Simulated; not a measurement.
GaN in space group P6_422 (No. 181; Ga on 3d, N on 3c) at seven volumes, DFT-PBE+D3(BJ) with PAW potentials, shape and atoms relaxed at each. One row is withheld.

```json
[
 {"V (Å³/atom)": "9.558", "P (GPa)": "22.14", "gap on the k-mesh (eV)": "2.14"},
 {"V (Å³/atom)": "9.873", "P (GPa)": "13.54", "gap on the k-mesh (eV)": "1.88"},
 {"V (Å³/atom)": "10.188", "P (GPa)": "?", "gap on the k-mesh (eV)": "?"},
 {"V (Å³/atom)": "10.503", "P (GPa)": "0.02", "gap on the k-mesh (eV)": "1.38"},
 {"V (Å³/atom)": "10.818", "P (GPa)": "-5.24", "gap on the k-mesh (eV)": "1.14"},
 {"V (Å³/atom)": "11.133", "P (GPa)": "-9.70", "gap on the k-mesh (eV)": "0.90"},
 {"V (Å³/atom)": "11.448", "P (GPa)": "-13.47", "gap on the k-mesh (eV)": "0.66"}
]
```

Task: Fit the shown pressures and predict the withheld one.

Result: P = (3/2)B₀(x^(7/2) − x^(5/2))[1 + (3/4)(B′ − 4)(x − 1)] with x = (V₀/V)^(2/3). Least squares on the six rows gives V₀ = 10.504 Å³/atom, B₀ = 190 GPa, B′ = 4.47. At V = 10.188, x = 1.0206 and P = 6.21 GPa. The run itself gave 6.23 GPa.

Task: Do the same for the gap.

Result: A parabola in y = ln(V/V₀) gives E_g = 1.38 + (-8.2)y + (-2)y² eV; at y = -0.0305 that is 1.63 eV. The run gave 1.62 eV.

The start of the workflow was typed in or built on a structure type; neither database checked (COD, Materials Project) lists it. It is not the phase usual at ambient conditions (space group No. 186, 216). The cell was relaxed with PBE+D3(BJ) under the symmetry of its start; its stability against distortions is not shown here. The volume moved by -22 % from the start of the relaxation. Spin–orbit coupling is left out wherever it is not named.

Potentials: the later of the program's two PAW sets.
